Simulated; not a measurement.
Input file for the program:

Input:
```yaml
crystal:
  lattice:
    - [0.0, 2.0352690699, 2.0352690699]
    - [2.0352690699, 0.0, 2.0352690699]
    - [2.0352690699, 2.0352690699, 0.0]
  atoms:
    - { symbol: Al, position: [0.0, 0.0, 0.0] }
    - { symbol: N, position: [0.5, 0.5, 0.5] }
kpoints:
  mp_grid: { grid: [12, 12, 12] }
basis: { xc_grid: 2 }
hamiltonian:
  xc: pbe
  pseudopotentials: { kind: paw }
scf:
  occupations: { method: fixed }
checkpoint: { read: static.run }
output: { bader: true, populations: true }
```

Output (shortened):

```
Pseudopotential: Al, paw, valence charge 3
Pseudopotential: N, paw, valence charge 5
Functional definition: PBE
Crystal: 2 atoms, lattice volume = 16.861 Å³
Basis set: ecut = 420 eV, 331 PW (Γ), exchange–correlation on 40×40×40 points (8 copies of the dense FFT grid, shifted against one another)
Bands: 8, of which v1, the nominal top of the filled ones, is band 4 counted from 1 (3 counted from 0)
Symmetry: 48 space group operations
Space group: Fm-3m (ITA 225), of the structure as read, at distance tolerance 2.6e-5 Å
k-points: 72 of 1728
Stability of the state it starts from, as read at its close in the unpolarized treatment …
iter 1 solved again at ethr=1.33e-8 eV; its pass at ethr=3.10e-3 eV (dr2=1.07e-6 eV) is discarded
SCF iter   1: F=—  HF=-923.916755 eV  |F-HF|=—  |Δ(HF+E_count)|=         —  Δρ=5.45e-7  dr2=2.69e-11  ethr=1.33e-8  ⟨swp⟩=3.4  Hψ=5209  notcnv=0  defer=118
preconditioner: auto → none
SCF iter   2: F=-923.916755 eV  HF=-923.916755 eV  |F-HF|=5.00e-12  |Δ(HF+E_count)|=  2.69e-10  Δρ=2.68e-7  dr2=3.90e-12  ethr=1.00e-12  ⟨swp⟩=5.6  Hψ=2678  notcnv=0
SCF 1 converged in 2 iterations: F = -923.916755 eV  dr2 = 3.90e-12
SCF converged after 2 iterations
Free energy (F): -923.916755 eV
Harris-Foulkes:  -923.916755 eV  (|F-HF|=5.00e-12)
Internal energy: -923.916755 eV  (E = F + TS)
E sigma→0 (E₀):  -923.916755 eV
Fermi energy:    10.943736 eV
--- Per-component energies (eV) ---
  E_band       = 37.189546
  E_kinetic    = 162.007851
  E_local      = -171.177168  (includes V_loc(G=0)·N_el)
  E_nonlocal   = 54.097606
  E_hartree    = 62.331703
  E_xc         = -102.919544
  E_vxc        = -109.560977  (∫ρ·V_xc dr)
  E_paw        = -594.708501  (= ΣΔE_a)
  E_vpaw       = -22.841258  (= ΣTr[D̂ρ^β])
  E_aug_tail   = 0.000098  (compensation charges beyond the density's cutoff)
  E_ewald      = -333.548800
  E_smearing   =  0.000000  (= −TS)
  E_closure    =  0.000000  (closes the sum)
  Σ components = -923.916755   (vs F -923.916755, Δ=0.00e0)
  [band-id]    e_kinetic+e_local+e_nonlocal+2·e_hartree+e_vxc+e_vpaw+e_augmentation_tail = 37.189558   (vs E_band 37.189546, Δ=1.19e-5)
--- Band table (eV; the first three rows and the last of 72) ---
  k-point 0: bands = ["-6.4127", "10.9437", "10.9437", "10.9437", "16.3240", "22.9876", "22.9876", "22.9876"]
  k-point 1: bands = ["-6.2729", "10.2086", "10.8601", "10.8601", "16.8033", "22.3028", "23.2000", "23.2000"]
  k-point 2: bands = ["-5.8621", "8.5645", "10.6440", "10.6440", "17.5324", "21.5796", "23.5026", "23.5026"]
  k-point 71: bands = ["-2.1396", "5.3594", "5.3594", "7.0905", "18.8465", "21.5381", "21.5381", "22.9758"]
--- Löwdin populations: 2 sites ---
  site symbol       q [e]
     0     Al      1.9206
     1      N      6.0040
  spilling = 0.009433 (of n_electrons = 8.000000)
--- Bader charges: 2 sites ---
  site symbol  charge [e]  shift [e]
     0     Al      2.4871     0.0009
     1      N     -2.4871     0.0009
  shift: an alarm, by how much a part of what the PAW files miss would move the charge. Where it is large, compare
  with a run on PAW files of another source; a small one proves nothing
  estimated error of the sums over rays = 3.4e-4 e
```

Cost: very roughly 23 core-seconds on shared cores.

This is a known high-pressure phase of the composition, computed here at zero pressure and temperature. The PBE relaxation kept the symmetry of its start; phonons on a q-mesh show no instability.

Potentials: the later of the program's two PAW sets.

The program is a plane-wave DFT code.
